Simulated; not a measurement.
BeS (NiAs type), relaxed with r²SCAN (plane waves, PAW): a = b = 3.300 Å, c = 5.255 Å, α = β = 90.00°, γ = 120.00°.

| Item | Result |
|---|---|
| gap (eV) | 1.80 |
| ΔH_f (eV/atom) | -0.65 |
| B₀ by P(V) fit (GPa) | 112 |
| K_Hill (GPa) | 112 |
| G_Hill (GPa) | 34.6 |
| electron conductivity mass (mₑ) | 0.45 |
| Θ_D (K) | 514 |

**Question.** The same phase is relaxed and computed with PBEsol in the same code. What are the cell and these values now?

**Answer.** a = 3.271 Å, b = 3.271 Å, c = 5.207 Å, α = 90.00°, β = 90.00°, γ = 120.00°.

gap (eV): 1.39
ΔH_f (eV/atom): -0.65
B₀ by P(V) fit (GPa): 115
K_Hill (GPa): 115
G_Hill (GPa): 44.9
electron conductivity mass (mₑ): 0.48
Θ_D (K): 580

Typed or built starts, not in the databases checked: BeS, NiAs type. Unstable at this level: BeS, NiAs type with PBEsol. All cells were relaxed under the symmetry of their starts (and spin orders); stability against distortions was not tested throughout.

Potentials: the earlier of the program's two PAW sets. The files were generated under PBE; for other functionals the program regenerates the frozen cores, and for LDA and PBEsol the local potential too.

The program is a plane-wave DFT code.

Formation energies count from the lowest solids of the elements computed at the same level, not from gases.
